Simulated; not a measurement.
K₂TeCl₆:
```
K2TeCl6
1.0
    0.00000     5.08757     5.08757
    5.08757     0.00000     5.08757
    5.08757     5.08757     0.00000
K Te Cl
2 1 6
Direct
  0.75000   0.75000   0.75000
  0.25000   0.25000   0.25000
  0.00000   0.00000   0.00000
  0.25001   0.25001   0.74999
  0.74999   0.74999   0.25001
  0.74999   0.25001   0.25001
  0.25001   0.74999   0.74999
  0.25001   0.74999   0.25001
  0.74999   0.25001   0.74999
```

Relaxed with r²SCAN.

**Question.** Give charges and volumes of the independent atoms from Bader basins, with the unnamed program at the r²SCAN level (PAW).

**Answer.** 

```tsv
atom	Bader charge (e)	Bader volume (Å³)
K1	+0.91	23.9
Te3	+1.83	16.7
Cl4	-0.61	33.1
```

Space group Fm-3m. The workflow started from a Materials Project entry (that database holds measured and hypothetical structures alike); the Crystallography Open Database copy checked does not list it. COD files the formula under space group No. 139, so this cell is another polymorph or a model. Whether it is the stable phase at ambient conditions was not checked. The r²SCAN relaxation kept the symmetry of its start; whether a distortion lowers the energy is not shown. Spin–orbit coupling is left out wherever it is not named.

Potentials: the later of the program's two PAW sets.
